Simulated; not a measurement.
The relaxed structure here is a generated cell of Ti3AlC: the first start was made by placing the elements on the sites of a structure type, and the end was not matched to a known phase here, so it may be hypothetical.

The end point of a relaxation of Ti3AlC. The numbers are results of PBE (plane waves to 420 eV, PAW, scalar-relativistic), not measurements.

```xyz
10
Lattice="2.6492 1.5295 6.6716 -2.6492 1.5295 6.6716 0.0000 -3.0590 6.6716" Properties=species:S:1:pos:R:3 pbc="T T T"
C      0.0000     0.0000     6.7689
C      0.0000     0.0000    13.2460
Ti    -0.8412    -1.5685    12.1990
Ti     1.7789     0.0558    12.1990
Ti    -0.9378     1.5127    12.1990
Ti     0.8412     1.5685     7.8159
Ti    -1.7789    -0.0558     7.8159
Ti     0.9378    -1.5127     7.8159
Al     0.0000     0.0000     3.2878
Al     0.0000     0.0000    16.7271
```

Problem. Find the space group and the Wyckoff positions (tolerance 0.01 Å).

Solution. Space group R-3, hexagonal axes (No. 148); a = b = 5.2984 Å, c = 20.0149 Å, α = β = 90.00°, γ = 120.00°

```csv
atom,site,symmetry,x,y,z
C,6c,3.,0.0000,0.0000,0.3382
Ti,18f,1,0.3455,0.0085,0.0572
Al,6c,3.,0.0000,0.0000,0.1643
```

Problem. Give the shortest distances between elements (the closest pairs, up to four, under 3.6 Å).

Solution. C–Ti 2.06 Å; Al–Ti 2.80 Å; Ti–Ti 2.84 Å; Al–Al 3.06 Å.

| Property | Result |
|---|---|
| Volume per atom | 16.22 Å³ |
| Band gap | no gap (metallic) |
| Density of states at the Fermi level | about 0.65 states/eV/atom (0.05 eV Fermi–Dirac broadening, 11×11×11 k-mesh) |

No spin polarisation in the result.

The run could not lose the symmetry of its start: the end is stationary, and may be a saddle point rather than a minimum.
